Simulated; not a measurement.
Input file for the program:

Input:
```yaml
crystal:
  lattice:
    - [4.2565793459, 0.0, 0.0]
    - [-2.1282896729, 3.6863058467, 0.0]
    - [0.0, 0.0, 7.47810957]
  atoms:
    - { symbol: In, position: [0.0, 0.0, 0.0] }
    - { symbol: In, position: [0.0, 0.0, 0.5] }
    - { symbol: Sb, position: [0.3333333333, 0.6666666667, 0.25] }
    - { symbol: Sb, position: [0.6666666667, 0.3333333333, 0.75] }
kpoints:
  mp_grid: { grid: [11, 11, 6] }
basis: { xc_grid: 2 }
hamiltonian:
  xc: pbe
  pseudopotentials: { paw: { folder: ./paw }, kind: paw }
scf:
  occupations: { method: gaussian, width: 0.05 }
relax:
  f_tol: 0.01
  max_steps: 60
  cell: { stress_tol: 0.008 }
output: { eigenvalues: true }
```

Output (shortened):

```
Pseudopotential: In, paw, valence charge 13
Pseudopotential: Sb, paw, valence charge 15
Functional definition: PBE
Crystal: 4 atoms, lattice volume = 117.339 Å³
Basis set: ecut = 420 eV, 2275 PW (Γ), exchange–correlation on 60×60×100 points (8 copies of the dense FFT grid, shifted against one another)
Bands: 34, of which v1, the nominal top of the filled ones, is band 28 counted from 1 (27 counted from 0)
Symmetry: 24 space group operations
Space group: P63/mmc (ITA 194), of the structure as read, at distance tolerance 4.9e-5 Å
k-points: 64 of 726
SCF iter   1: F=—  HF=-24164.854717 eV  |F-HF|=—  |Δ(HF+E_count)|=         —  Δρ=1.63e-2  dr2=2.65e-1  ethr=3.10e-3  ⟨swp⟩=7.0  Hψ=9339  notcnv=0
preconditioner: auto → Kerker (q_TF=auto, 2.412 Å⁻¹)
SCF iter   2: F=—  HF=-24164.814637 eV  |F-HF|=—  |Δ(HF+E_count)|=   4.01e-2  Δρ=1.02e-2  dr2=1.03e-1  ethr=4.74e-4  ⟨swp⟩=2.0  Hψ=2981  notcnv=0  defer=94
SCF iter   3: F=—  HF=-24164.805525 eV  |F-HF|=—  |Δ(HF+E_count)|=   9.11e-3  Δρ=1.79e-3  dr2=4.57e-3  ethr=1.85e-4  ⟨swp⟩=3.1  Hψ=4146  notcnv=0  defer=94
SCF iter   4: F=—  HF=-24164.806311 eV  |F-HF|=—  |Δ(HF+E_count)|=   7.86e-4  Δρ=6.01e-4  dr2=7.38e-4  ethr=8.16e-6  ⟨swp⟩=2.4  Hψ=3194  notcnv=0  defer=94
SCF iter   5: F=—  HF=-24164.806458 eV  |F-HF|=—  |Δ(HF+E_count)|=   1.47e-4  Δρ=2.50e-4  dr2=1.46e-4  ethr=1.32e-6  ⟨swp⟩=2.0  Hψ=3212  notcnv=0  defer=94
SCF iter   6: F=—  HF=-24164.806484 eV  |F-HF|=—  |Δ(HF+E_count)|=   2.62e-5  Δρ=8.40e-5  dr2=1.54e-5  ethr=2.61e-7  ⟨swp⟩=2.0  Hψ=3218  notcnv=0  defer=94
SCF iter   7: F=—  HF=-24164.806496 eV  |F-HF|=—  |Δ(HF+E_count)|=   1.24e-5  Δρ=1.46e-5  dr2=5.18e-7  ethr=2.76e-8  ⟨swp⟩=2.0  Hψ=2582  notcnv=0  defer=94
SCF iter   8: F=-24164.806496 eV  HF=-24164.806496 eV  |F-HF|=2.87e-9  |Δ(HF+E_count)|=   5.84e-8  Δρ=3.15e-6  dr2=1.89e-8  ethr=1.79e-10  ⟨swp⟩=9.9  Hψ=10262  notcnv=0
SCF 1 converged in 8 iterations: F = -24164.806496 eV  dr2 = 1.89e-8
relax step   1: F+E_penalty+E_count = -24164.80649620 eV  Δ(F+E_penalty+E_count) = +0.000e0 eV  max|allowed force component| = 6.014e-17 eV/Å  Δτ_max = 0.0000 Å  P = -0.049 GPa  Ω = 117.339 Å³  (8 SCF iters, dr2 threshold 1.00e-7 eV, accepted)
Crystal: 4 atoms, lattice volume = 117.218 Å³
Basis set: ecut = 420 eV, 2299 PW (Γ), exchange–correlation on 60×60×100 points (8 copies of the dense FFT grid, shifted against one another)
iter 1 solved again at ethr=3.56e-8 eV; its pass at ethr=3.10e-3 eV (dr2=1.99e-5 eV) is discarded
SCF iter   1: F=—  HF=-24164.806649 eV  |F-HF|=—  |Δ(HF+E_count)|=         —  Δρ=8.61e-5  dr2=8.29e-6  ethr=3.56e-8  ⟨swp⟩=3.0  Hψ=12597  notcnv=0
preconditioner: auto → Kerker (q_TF=auto, 2.412 Å⁻¹)
SCF iter   2: F=—  HF=-24164.806652 eV  |F-HF|=—  |Δ(HF+E_count)|=   3.85e-6  Δρ=5.81e-5  dr2=4.43e-6  ethr=1.48e-8  ⟨swp⟩=1.0  Hψ=2176  notcnv=0
SCF iter   3: F=—  HF=-24164.806653 eV  |F-HF|=—  |Δ(HF+E_count)|=   4.20e-7  Δρ=1.10e-5  dr2=2.60e-7  ethr=7.91e-9  ⟨swp⟩=1.0  Hψ=2178  notcnv=0
SCF iter   4: F=-24164.806653 eV  HF=-24164.806653 eV  |F-HF|=1.68e-8  |Δ(HF+E_count)|=   9.78e-8  Δρ=4.23e-6  dr2=3.20e-8  ethr=1.02e-10  ⟨swp⟩=5.9  Hψ=9283  notcnv=0
SCF 2 converged in 4 iterations: F = -24164.806653 eV  dr2 = 3.20e-8
relax step   2: F+E_penalty+E_count = -24164.80665301 eV  Δ(F+E_penalty+E_count) = -1.568e-4 eV  max|allowed force component| = 4.626e-17 eV/Å  Δτ_max = 0.0000 Å  P = +0.015 GPa  Ω = 117.218 Å³  energy of the carried Pulay correction = +1.474e-5 eV  (4 SCF …
Crystal: 4 atoms, lattice volume = 117.266 Å³
iter 1 solved again at ethr=1.03e-9 eV; its pass at ethr=3.10e-3 eV (dr2=5.78e-7 eV) is discarded
SCF iter   1: F=—  HF=-24164.806647 eV  |F-HF|=—  |Δ(HF+E_count)|=         —  Δρ=1.14e-5  dr2=1.64e-7  ethr=1.03e-9  ⟨swp⟩=3.0  Hψ=12564  notcnv=0
preconditioner: auto → Kerker (q_TF=auto, 2.412 Å⁻¹)
SCF iter   2: F=—  HF=-24164.806650 eV  |F-HF|=—  |Δ(HF+E_count)|=   3.15e-6  Δρ=7.75e-6  dr2=8.71e-8  ethr=2.92e-10  ⟨swp⟩=1.0  Hψ=2176  notcnv=0
SCF iter   3: F=—  HF=-24164.806650 eV  |F-HF|=—  |Δ(HF+E_count)|=   1.71e-8  Δρ=1.62e-6  dr2=6.05e-9  ethr=1.56e-10  ⟨swp⟩=2.0  Hψ=2618  notcnv=0
SCF iter   4: F=-24164.806650 eV  HF=-24164.806650 eV  |F-HF|=3.31e-10  |Δ(HF+E_count)|=   1.75e-9  Δρ=6.58e-7  dr2=7.18e-10  ethr=1.74e-12  ⟨swp⟩=3.9  Hψ=9013  notcnv=0
SCF 3 converged in 4 iterations: F = -24164.806650 eV  dr2 = 7.18e-10
relax step   3: F+E_penalty+E_count = -24164.80665048 eV  Δ(F+E_penalty+E_count) = +2.526e-6 eV  max|allowed force component| = 5.089e-17 eV/Å  Δτ_max = 0.0000 Å  P = -0.002 GPa  Ω = 117.266 Å³  energy of the carried Pulay correction = +8.695e-6 eV  (4 SCF …
Crystal: 4 atoms, lattice volume = 117.266 Å³
iter 1 solved again at ethr=4.62e-7 eV; its pass at ethr=3.10e-3 eV (dr2=2.59e-4 eV) is discarded
SCF iter   1: F=—  HF=-24164.806638 eV  |F-HF|=—  |Δ(HF+E_count)|=         —  Δρ=6.33e-6  dr2=3.81e-9  ethr=4.62e-7  ⟨swp⟩=3.0  Hψ=15124  notcnv=0
preconditioner: auto → Kerker (q_TF=auto, 2.412 Å⁻¹)
SCF iter   2: F=—  HF=-24164.806645 eV  |F-HF|=—  |Δ(HF+E_count)|=   6.23e-6  Δρ=3.35e-6  dr2=1.65e-9  ethr=6.81e-12  ⟨swp⟩=4.0  Hψ=6403  notcnv=0
SCF iter   3: F=—  HF=-24164.806645 eV  |F-HF|=—  |Δ(HF+E_count)|=   7.54e-8  Δρ=2.20e-6  dr2=7.22e-10  ethr=2.94e-12  ⟨swp⟩=2.0  Hψ=3699  notcnv=0
SCF iter   4: F=—  HF=-24164.806645 eV  |F-HF|=—  |Δ(HF+E_count)|=   5.98e-8  Δρ=3.46e-7  dr2=1.05e-10  ethr=1.29e-12  ⟨swp⟩=2.0  Hψ=3952  notcnv=0
SCF iter   5: F=—  HF=-24164.806645 eV  |F-HF|=—  |Δ(HF+E_count)|=  2.66e-10  Δρ=9.32e-8  dr2=1.29e-11  ethr=1.00e-12  ⟨swp⟩=2.0  Hψ=3558  notcnv=0
SCF iter   6: F=—  HF=-24164.806645 eV  |F-HF|=—  |Δ(HF+E_count)|=  1.09e-11  Δρ=2.43e-8  dr2=1.11e-12  ethr=1.00e-12  ⟨swp⟩=1.0  Hψ=2176  notcnv=0
SCF iter   7: F=-24164.806645 eV  HF=-24164.806645 eV  |F-HF|=1.09e-11  |Δ(HF+E_count)|=  3.64e-12  Δρ=8.92e-9  dr2=1.13e-13  ethr=1.00e-12  ⟨swp⟩=5.0  Hψ=7675  notcnv=0
SCF 4 converged in 7 iterations: F = -24164.806645 eV  dr2 = 1.13e-13
relax step   4: F+E_penalty+E_count = -24164.80664472 eV  Δ(F+E_penalty+E_count) = +5.755e-6 eV  max|allowed force component| = 1.619e-17 eV/Å  Δτ_max = 0.0000 Å  P = -0.002 GPa  Ω = 117.266 Å³  stress off target by 2.49e-3 GPa  SCF on the basis re-selected …
basis re-selected at this cell: Δ(F+E_penalty+E_count) = +5.755e-6 eV, ΔP =  0.000 GPa vs the last step
the relaxation is at rest under the 24 symmetry operations that the run kept from its start: a minimum is not shown …
SCF converged after 7 iterations
Free energy (F): -24164.806645 eV
Harris-Foulkes:  -24164.806645 eV  (|F-HF|=1.09e-11)
Internal energy: -24164.804244 eV  (E = F + TS)
E sigma→0 (E₀):  -24164.805444 eV
Entropy (-TS):   -0.002401 eV (-0.600 meV/atom)
Fermi energy:    9.290984 eV
--- Per-component energies (eV) ---
  E_band       = -409.521019
  E_kinetic    = 758.633540
  E_local      = -5371.368656  (includes V_loc(G=0)·N_el)
  E_nonlocal   = 1433.498589
  E_hartree    = 2197.500037
  E_xc         = -482.786491
  E_vxc        = -359.153642  (∫ρ·V_xc dr)
  E_paw        = -17504.340939  (= ΣΔE_a)
  E_vpaw       = -1266.131441  (= ΣTr[D̂ρ^β])
  E_aug_tail   = 0.000546  (compensation charges beyond the density's cutoff)
  E_ewald      = -5195.940869
  E_smearing   = -0.002401  (= −TS)
  E_closure    = 0.000000  (closes the sum)
  Σ components = -24164.806645   (vs F -24164.806645, Δ=0.00e0)
  [band-id]    e_kinetic+e_local+e_nonlocal+2·e_hartree+e_vxc+e_vpaw+e_augmentation_tail = -409.520992   (vs E_band -409.521019, Δ=2.78e-5)
--- Forces (eV/Å), atoms counted from 1 ---
  atom   1  In     0.00000000     0.00000000     0.00000000
  atom   2  In     0.00000000     0.00000000     0.00000000
  atom   3  Sb     0.00000000     0.00000000     0.00000000
  atom   4  Sb     0.00000000     0.00000000     0.00000000
  max |Σ_I F_I| component: 9.25e-18 eV/Å
--- Stress (GPa, compression-positive) ---
       -0.002494       0.000000       0.000000
        0.000000      -0.002494       0.000000
        0.000000       0.000000      -0.001853
  P = ⅓ Tr σ = -0.0023 GPa (-0.023 kbar)
--- Band table (eV; the first three rows and the last of 64) ---
  k-point 0: bands = ["-19.3489", "-19.3489", "-19.3485", "-19.3485", "-19.3460", "-19.3460", "-19.3432", "-19.3432", "-19.3389", "-19.3374", "-5.1543", "-5.1421", "-5.1421", "-5.0969", "-5.0969", "-5.0802", "-5.0802", "-5.0534", "-5.0534", "-5.0298", …
  k-point 1: bands = ["-19.3489", "-19.3489", "-19.3486", "-19.3486", "-19.3458", "-19.3458", "-19.3434", "-19.3434", "-19.3388", "-19.3375", "-5.1458", "-5.1387", "-5.1387", "-5.0995", "-5.0995", "-5.0788", "-5.0788", "-5.0558", "-5.0558", "-5.0380", …
  k-point 2: bands = ["-19.3488", "-19.3488", "-19.3487", "-19.3487", "-19.3453", "-19.3453", "-19.3439", "-19.3439", "-19.3385", "-19.3377", "-5.1296", "-5.1296", "-5.1227", "-5.1068", "-5.1068", "-5.0748", "-5.0748", "-5.0617", "-5.0617", "-5.0605", …
  k-point 63: bands = ["-19.3466", "-19.3466", "-19.3462", "-19.3462", "-19.3458", "-19.3458", "-19.3450", "-19.3450", "-19.3349", "-19.3349", "-5.1688", "-5.1688", "-5.1299", "-5.1299", "-5.0703", "-5.0703", "-5.0637", "-5.0637", "-5.0566", "-5.0566", …
--- Relaxed structure (3 steps of the walk, 3 accepted, 1 SCFs on fresh bases) ---
  F+E_penalty+E_count = -24164.80664472 eV   max|allowed force component| = 1.619e-17 eV/Å   (the final SCF, on the basis selected at the relaxed cell)
  cell:  # Å, volume = 117.2659 Å³
    - [4.260815126262695, -2.8896225927348653e-11, 0.0]
    - [-2.130407563106323, 3.6899741401869433, 0.0]
    - [0.0, 0.0, 7.458575773098458]
  atoms:
    - { symbol: In, position: [0.0, 0.0, 0.0] }
    - { symbol: In, position: [0.0, 0.0, 0.49999999999999994] }
    - { symbol: Sb, position: [0.3333333333333333, 0.6666666666666667, 0.24999999999999997] }
    - { symbol: Sb, position: [0.6666666666666667, 0.3333333333333333, 0.7499999999999998] }
```

Cost: very roughly 80 core-seconds on shared cores.

Space group P6_3/mmc (NiAs type). The start of the workflow was typed in or built on a structure type; neither database checked (COD, Materials Project) lists it. It is not the phase usual at ambient conditions (space group No. 216). The cell was relaxed with PBE under the symmetry of its start; its stability against distortions is not shown here. Scalar-relativistic: spin–orbit coupling is off unless named, which matters more the heavier the elements.

Potentials: the earlier of the program's two PAW sets.

The program is a plane-wave DFT code.
